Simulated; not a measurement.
# ZnGe, settings compared

The command:

```bash
dft run input.yaml --threads 1 --pin off --max-ram 2560MiB --backend cpu --events-out ev --progress --plain --runs-dir out
```

Input:

```yaml
crystal:
  lattice:
    - [3.261897, 0.0, 0.0]
    - [0.0, 3.261897, 0.0]
    - [0.0, 0.0, 3.261897]
  atoms:
    - { symbol: Zn, position: [0.5, 0.5, 0.5] }
    - { symbol: Ge, position: [0.0, 0.0, 0.0] }
  symmetry: { tolerance: 0.0003 }
kpoints:
  mp_grid: { grid: [6, 6, 6], shift: [0, 0, 0] }
magnetization:
  spin_polarized: false
scf:
  occupations: { method: fermi_dirac }
hamiltonian:
  pseudopotentials: { kind: paw }
  xc: r2scan
basis:
  ecutwfc: 500
output:
  forces: true
  stress: true
  eigenvalues: true
  write_density: true
  write_potential: true
  elf: true
  volumetric_format: npy
```

Origin of the cell: a known structure type with other elements, at an estimated volume, so it need not be a known compound.

The smearing width isn't typed, so it takes its default of 0.1 eV.

Output of this run (shortened):

```
SCF iter   1: F=—  HF=-7627.748179 eV  Δρ=1.71e-2  dr2=4.54e-2  dr2_τ=1.02e-3
SCF iter   2: F=—  HF=-7627.746294 eV  Δρ=4.52e-3  dr2=7.45e-3  dr2_τ=2.00e-4  defer=2
SCF iter   3: F=—  HF=-7627.742046 eV  Δρ=3.29e-3  dr2=1.52e-3  dr2_τ=9.73e-6  defer=2
SCF iter   4: F=—  HF=-7627.742244 eV  Δρ=9.05e-4  dr2=1.32e-4  dr2_τ=2.76e-6  defer=2
SCF iter   5: F=—  HF=-7627.742235 eV  Δρ=8.66e-5  dr2=8.12e-7  dr2_τ=2.12e-8  defer=2
SCF iter   6: F=—  HF=-7627.742233 eV  Δρ=1.95e-5  dr2=6.68e-8  dr2_τ=9.99e-10
SCF iter   7: F=-7627.742233 eV  HF=-7627.742233 eV  Δρ=3.99e-6  dr2=2.26e-9  dr2_τ=6.47e-11
SCF 1 converged in 7 iterations: F = -7627.742233 eV  dr2 = 2.26e-9
SCF converged after 7 iterations
Free energy (F): -7627.742233 eV
Harris-Foulkes:  -7627.742233 eV  (|F-HF|=2.65e-9)
Internal energy: -7627.697717 eV  (E = F + TS)
E sigma→0 (E₀):  -7627.719975 eV
Entropy (-TS):   -0.044515 eV (-22.258 meV/atom)
Fermi energy:    10.676875 eV
--- Per-component energies (eV) ---
  E_band       = -82.009884
  E_kinetic    = 240.021353
  E_local      = -3693.143985  (includes V_loc(G=0)·N_el)
  E_nonlocal   = 1032.477168
  E_hartree    = 1589.493527
  E_xc         = -192.676549
  E_vxc        = -121.554615  (∫ρ·V_xc dr)
  E_paw        = -3878.563549  (= ΣΔE_a)
  E_vpaw       = -725.929666  (= ΣTr[D̂ρ^β])
  E_aug_tail   = -0.000037  (compensation charges beyond the density's cutoff)
  E_vtau       = 7.131806  (kinetic-family band-sum trace: ∫τ·v_τ [+ j·A + Jᵃ·Aᵃ] dr)
  E_ewald      = -2724.037260
  E_core_change = -1.268384  (= ΣΔE_core)
  E_smearing   = -0.044515  (= −TS)
  Σ components = -7627.742233   (vs F -7627.742233, Δ=0.00e0)
--- Forces (eV/Å), atoms counted from 1 ---
  atom   1  Zn    -0.000000    -0.000000     0.000000
  atom   2  Ge    -0.000000     0.000000     0.000000
  max |Σ_I F_I| component: 0.0 eV/Å
--- Stress (GPa, compression-positive) ---
       -0.821507      -0.000000       0.000000
       -0.000000      -0.821507       0.000000
        0.000000       0.000000      -0.821507
  P = ⅓ Tr σ = -0.8215 GPa (-8.215 kbar)
```

The same input was run again with these changes:

1. `scf.algorithm` default → direct_min; `accuracy` default → low
2. `scf.eigensolver.kind` default → davidson
3. `scf.lower_state_search` default → "off"
4. `kpoints.mp_grid.kspacing` default → 0.3; `scf.max_iter` default → 60

```csv
run,end,SCF iterations,P (GPa),max force component (eV/Å),moment (μB),ΔE(σ→0) (meV/atom)
base,converged,7,-0.82,0.000,–,0
1,converged,6,-0.82,0.000,–,0.08
2,converged,8,-0.82,0.000,–,0.00
3,converged,7,-0.82,0.000,–,0.00
4,input refused,0,–,–,–,–
```

Energies are compared only where functional, datasets, charge and starting cell are the same.

Caveats of the base run: the k mesh is coarse if the cell is a metal.

Time of the base run: 2.6 s of wall time on 1 CPU thread(s) of a shared host, from the program's own first density.
